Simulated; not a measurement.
B6As:
Space group R-3m, hexagonal axes (No. 166); a = b = 6.1227 Å, c = 11.8436 Å, α = β = 90.00°, γ = 120.00°

| atom | site | symmetry | x | y | z |
|---|---|---|---|---|---|
| B | 18h | .m | 0.2060 | 0.1030 | 0.1187 |
| B | 18h | .m | 0.1503 | 0.3005 | 0.0279 |
| As | 6c | 3m | 0.0000 | 0.0000 | 0.3992 |
(The calculation used a cell of 14 atoms; values per cell refer to that cell.)

Relaxed at zero pressure with DFT-PBEsol with PAW potentials.

Question: The volume is lowered by 6 % and shape and atoms relax at that volume. What pressure results, and how do the axes share the change?

Answer: 13.0 GPa; a -1.8 %, b -1.8 %, c -2.6 %; the energy rises by 21 meV/atom.

Question: The gap sampled on the k-mesh is 2.62 eV before. And after?

Answer: 2.61 eV.

Question: Give the new structure.

Answer: 
Space group R-3m, hexagonal axes (No. 166); a = b = 6.0135 Å, c = 11.5411 Å, α = β = 90.00°, γ = 120.00°

```tsv
atom	site	symmetry	x	y	z
B	18h	.m	0.2051	0.1026	0.1199
B	18h	.m	0.1507	0.3013	0.0281
As	6c	3m	0.0000	0.0000	0.3986
```

The phase is kept; no other phase was compared at this pressure.

The first step of the workflow began from a Materials Project structure, measured or hypothetical; the Crystallography Open Database copy checked does not list it. Whether it is the stable phase at ambient conditions was not checked. The cell was relaxed with PBEsol under the symmetry of its start; phonons on a q-mesh show no instability. Scalar-relativistic: spin–orbit coupling is off unless named, which matters more the heavier the elements.

Potentials: the later of the program's two PAW sets.
